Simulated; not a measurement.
Zr2CF2:
```xyz
5
Lattice="3.3031 0.0000 0.0000 -1.6516 2.8606 0.0000 0.0000 0.0000 37.0000" Properties=species:S:1:pos:R:3 pbc="T T F"
F      0.0000     1.9071    15.9362
Zr     1.6516     0.9535    17.2690
C      0.0000     0.0000    18.5000
Zr     0.0000     1.9071    19.7310
F      1.6516     0.9535    21.0638
```
Free-standing layer in the xy plane with vacuum along z and no interaction between images.

Relaxed with PBE.

Q: All from the unnamed program at the PBE level (PAW), unless another level is named. Give the highest zone-centre frequency.

A: 630 cm⁻¹.

Q: Give the dynamical stability at Γ.

A: no clearly imaginary mode.

Space group P-3m1 (M2XT2 MXene (fcc sites)-type). The layer was typed in or built on a layer type; whether it exists free-standing was not checked. The PBE relaxation kept the symmetry of its start. The run is not spin-polarised. As this level gives no gap, phonon frequencies hold no LO–TO term and depend on the k-mesh and smearing (Fermi–Dirac, 0.1 eV here).

Potentials: the later of the program's two PAW sets.
